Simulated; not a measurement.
# Structures of CsRh: which is lowest?

Plane-wave DFT with scalar-relativistic PAW potentials, cutoff 420 eV, Γ-centred meshes chosen by cell and gap, Gaussian smearing with energies taken to zero width. Every cell was relaxed (cell and atoms) in a run of its own, within the symmetry of its start. Functional: PBE.

Relaxed structures (starts from databases or built by putting these elements on another compound's sites):
A. Fm-3m, 2 atoms in the computed cell, a = 6.011 Å; sites (symmetry × multiplicity) Cs m-3m × 4, Rh m-3m × 4; start: built
B. P-6m2, 2 atoms in the computed cell, a = 3.404 Å, c = 5.275 Å; sites (symmetry × multiplicity) Cs -6m2 × 1, Rh -6m2 × 1; start: built

Task: Rank them by energy. Could pressure change the order?

Result:
| structure | group | E − E(lowest) (meV/atom) | V (Å³/atom) | gap on mesh (eV) |
| --- | --- | --- | --- | --- |
| B | P-6m2 | 0.0 | 26.46 | 0.00 |
| A | Fm-3m | 170 | 27.15 | 0.00 |

B is lowest, 170 meV/atom under A. The lowest is also the densest of these, so pressure wouldn't bring one of the others in at first order. Other structures may lie lower than all of these, and vibrations aren't counted.

Spin-orbit coupling is left out, which matters for the bands of heavy elements.

Of two timed runs behind this (PBE cell relaxation; inputs of 2 atoms), the shorter took 8 s of wall time and the longer 81 s, on one thread of Intel Xeon 6975P-C (Granite Rapids), where recorded. Some hosts were shared, so the times are rough. The program was a development build.
